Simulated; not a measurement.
Mg started on a Sn site next to Mg started on a Sn site in rocksalt SnTe, 64 atoms, charge 0

Computed with DFT, PBEsol, PAW, plane waves.

Command:

```sh
dft run in.yaml --threads 4 --pin off --max-ram 61750MiB --runs-dir r --events-out ev --progress --plain --backend cuda --devices 0, --max-vram 37GiB
```

The input less its lattice and atoms:

```yaml
crystal:
  symmetry: { detect: false }
kpoints:
  mp_grid: { grid: [1, 1, 1], shift: [0.25, 0.25, 0.25] }
hamiltonian:
  xc: pbesol
scf:
  occupations: { method: fermi_dirac, width: 0.01 }
relax:
  f_tol: 0.03
  max_steps: 80
  escape_saddle: false
  adjacent_minimum: "off"
output:
  forces: true
  eigenvalues: true
  populations: true
```

Start:

```
Te Sn Mg
1.0
    12.56900    0.00000    0.00000
     0.00000   12.56900    0.00000
     0.00000    0.00000   12.56900
Te Sn Mg
32 30 2
Direct
  0.25035 0.99956 0.00088
  0.25092 0.99818 0.49974
  0.25113 0.50122 0.99961
  0.24955 0.49904 0.50033
  0.74957 0.99854 0.00122
  0.74890 0.00200 0.50008
  0.75384 0.50184 0.99927
  0.74745 0.50430 0.50064
  0.00126 0.24976 0.00118
  0.00098 0.25091 0.50030
  0.99871 0.75206 0.00350
  0.00054 0.75084 0.50146
  0.50130 0.24860 0.99837
  0.49906 0.24812 0.50055
  0.49834 0.75105 0.99980
  0.50240 0.75028 0.50031
  0.99851 0.99656 0.24785
  0.00161 0.99956 0.75216
  0.99865 0.50253 0.25126
  0.00084 0.49819 0.74870
  0.49912 0.00162 0.24992
  0.50089 0.00141 0.74961
  0.49972 0.49748 0.25081
  0.49737 0.49756 0.75439
  0.25179 0.25294 0.24898
  0.25059 0.25091 0.74807
  0.24967 0.74900 0.25024
  0.25177 0.75000 0.74931
  0.74926 0.25236 0.25290
  0.74822 0.25177 0.74870
  0.74912 0.75056 0.25355
  0.75393 0.74991 0.74884
  0.00068 0.99760 0.99870
  0.99665 0.00121 0.49653
  0.00095 0.49930 0.00140
  0.99812 0.50074 0.49938
  0.49895 0.00123 0.00204
  0.50059 0.00038 0.50146
  0.49846 0.49778 0.99904
  0.24916 0.25088 0.00164
  0.25016 0.75151 0.99880
  0.25017 0.74952 0.49719
  0.74776 0.24607 0.99998
  0.75115 0.25340 0.49759
  0.75175 0.75002 0.99763
  0.75077 0.75059 0.49791
  0.24742 0.99773 0.24789
  0.25144 0.99987 0.75097
  0.25152 0.50204 0.24904
  0.24911 0.50234 0.74951
  0.74933 0.00155 0.24927
  0.75057 0.00255 0.74916
  0.75182 0.49565 0.24852
  0.74871 0.49723 0.75042
  0.00058 0.24797 0.24778
  0.99784 0.25009 0.74938
  0.00080 0.75132 0.25015
  0.99810 0.75216 0.75033
  0.49669 0.25110 0.25146
  0.50004 0.25035 0.75173
  0.50093 0.74719 0.24801
  0.49983 0.75054 0.75098
  0.50150 0.50195 0.50343
  0.24761 0.25037 0.50099
```

Steps:

```csv
step,energy less the first (eV),largest force component (eV/Å)
start,0.000,0.590
1,-0.379,0.124
2,-0.423,0.037
3,-0.440,0.035
4,-0.445,0.027
5,-0.452,0.023
6,-0.458,0.031
7,-0.463,0.029
```

A structure on the way, about -0.45 eV from the start:

```
Te Sn Mg
1.0
    12.56900    0.00000    0.00000
     0.00000   12.56900    0.00000
     0.00000    0.00000   12.56900
Te Sn Mg
32 30 2
Direct
  0.25178 0.00300 0.00223
  0.25215 0.01017 0.50138
  0.25269 0.50147 0.00191
  0.25943 0.49418 0.50144
  0.75183 0.00224 0.00182
  0.75195 0.00177 0.50161
  0.75124 0.50226 0.00149
  0.74435 0.50134 0.50146
  0.00236 0.25210 0.00226
  0.00960 0.25276 0.50139
  0.00222 0.75226 0.00177
  0.00138 0.75260 0.50151
  0.50074 0.25306 0.00210
  0.49368 0.25979 0.50169
  0.50204 0.75156 0.00150
  0.50096 0.74471 0.50144
  0.00128 0.00145 0.25112
  0.00186 0.00254 0.75137
  0.00278 0.50206 0.25280
  0.00096 0.50273 0.75090
  0.50162 0.00306 0.25296
  0.50211 0.00160 0.75116
  0.50243 0.50242 0.25950
  0.50133 0.50185 0.74311
  0.25167 0.25206 0.26051
  0.25092 0.25162 0.74388
  0.25132 0.75308 0.25226
  0.25201 0.75176 0.75053
  0.75271 0.25150 0.25247
  0.75099 0.25266 0.75049
  0.75186 0.75182 0.25228
  0.75240 0.75279 0.75199
  0.99768 0.99761 0.99744
  0.00043 0.00032 0.49709
  0.99800 0.49741 0.99838
  0.00162 0.49901 0.49895
  0.49738 0.99834 0.99812
  0.49911 0.00217 0.49888
  0.49844 0.49873 0.99851
  0.24779 0.24789 0.99726
  0.24741 0.74767 0.99829
  0.24720 0.74421 0.49803
  0.74742 0.24750 0.99795
  0.74430 0.24735 0.49782
  0.74765 0.74773 0.99852
  0.74673 0.74675 0.49884
  0.24649 0.99843 0.24915
  0.24851 0.99910 0.74607
  0.24875 0.49583 0.25061
  0.25046 0.49781 0.74715
  0.74681 0.99707 0.24764
  0.74883 0.99854 0.74815
  0.74678 0.49683 0.25024
  0.74879 0.49875 0.74790
  0.99809 0.24674 0.24927
  0.99928 0.24828 0.74615
  0.99679 0.74693 0.24780
  0.99869 0.74852 0.74840
  0.49567 0.24910 0.25070
  0.49815 0.25030 0.74707
  0.49652 0.74715 0.25018
  0.49889 0.74872 0.74802
  0.50081 0.50111 0.49901
  0.24839 0.24871 0.49889
```

End:

```
Te Sn Mg
1.0
    12.56900    0.00000    0.00000
     0.00000   12.56900    0.00000
     0.00000    0.00000   12.56900
Te Sn Mg
32 30 2
Direct
  0.25308 0.00373 0.00322
  0.25376 0.01105 0.50215
  0.25419 0.50199 0.00310
  0.26134 0.49455 0.50233
  0.75318 0.00400 0.00318
  0.75386 0.00296 0.50296
  0.75245 0.50377 0.00310
  0.74598 0.50238 0.50264
  0.00370 0.25353 0.00340
  0.01125 0.25366 0.50239
  0.00278 0.75373 0.00350
  0.00268 0.75355 0.50312
  0.50215 0.25472 0.00256
  0.49472 0.26184 0.50205
  0.50254 0.75309 0.00292
  0.50210 0.74628 0.50242
  0.00234 0.00269 0.25321
  0.00309 0.00283 0.75319
  0.00322 0.50282 0.25418
  0.00274 0.50319 0.75237
  0.50252 0.00434 0.25358
  0.50340 0.00275 0.75187
  0.50281 0.50388 0.26094
  0.50313 0.50306 0.74408
  0.25207 0.25238 0.26192
  0.25223 0.25192 0.74500
  0.25154 0.75388 0.25350
  0.25395 0.75214 0.75195
  0.75336 0.25268 0.25338
  0.75255 0.25403 0.75179
  0.75206 0.75319 0.25431
  0.75394 0.75403 0.75417
  0.99625 0.99693 0.99579
  0.00055 0.00044 0.49559
  0.99717 0.49629 0.99655
  0.00318 0.49893 0.49746
  0.49564 0.99745 0.99604
  0.49913 0.00302 0.49688
  0.49820 0.49828 0.99837
  0.24683 0.24657 0.99661
  0.24480 0.74596 0.99721
  0.24638 0.74352 0.49708
  0.74621 0.24620 0.99726
  0.74400 0.24661 0.49714
  0.74526 0.74651 0.99736
  0.74568 0.74611 0.49768
  0.24475 0.99684 0.24754
  0.24611 0.99795 0.74426
  0.24692 0.49424 0.25013
  0.24914 0.49660 0.74628
  0.74435 0.99584 0.24607
  0.74657 0.99711 0.74623
  0.74489 0.49547 0.24880
  0.74766 0.49767 0.74655
  0.99659 0.24489 0.24786
  0.99817 0.24599 0.74442
  0.99479 0.74465 0.24614
  0.99714 0.74643 0.74633
  0.49410 0.24789 0.24948
  0.49683 0.24921 0.74589
  0.49426 0.74583 0.24860
  0.49750 0.74757 0.74616
  0.50212 0.50211 0.49968
  0.24865 0.24710 0.49893
```

The calculation finished and met its thresholds.

Time: 27 s of wall time on one NVIDIA H100 with 4 processor threads, on a host shared with other runs; peak host memory 1.7 GiB.

How much energy did the relaxation gain, and which atom moved most?

0.46 eV in 7 steps, from a start with small random displacements; atom 14 (Te) moved 0.18 Å, the median atom 0.08 Å (drift of the whole cell removed).

The one k point has no symmetry partners, which can distort the end along one axis.
